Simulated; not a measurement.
KNdTe$_{2}$:
```
CELL_PARAMETERS angstrom
      2.28218     1.31762     8.04133
     -2.28218     1.31762     8.04133
      0.00000    -2.63523     8.04133
ATOMIC_POSITIONS crystal
  Nd 0.00000 0.00000 0.00000
  Te 0.26234 0.26234 0.26234
  Te 0.73766 0.73766 0.73766
  K  0.50000 0.50000 0.50000
```
The run is spin-polarised, in the one order tried: ferromagnetic.

This is the PBEsol-relaxed structure.

Q: All from PBEsol (plane waves, PAW), unless another level is named. Predict the Bader charges.

A: Nd +1.52, Te -1.15, K +0.77 e.

Space group R-3m. The workflow started from an entry of the Crystallography Open Database (COD). Whether it is the stable phase at ambient conditions was not checked. The PBEsol relaxation kept the symmetry of its start; whether a distortion lowers the energy is not shown. Magnetic state: ferromagnetic, the only order run, not a proven ground state. The cell computed holds one magnetic atom, so no antiferromagnetic order was within reach. Caveat: open 4f shells can settle in a state that is not the lowest. No Hubbard U is applied. Spin–orbit coupling is left out wherever it is not named.

Potentials: the later of the program's two PAW sets.
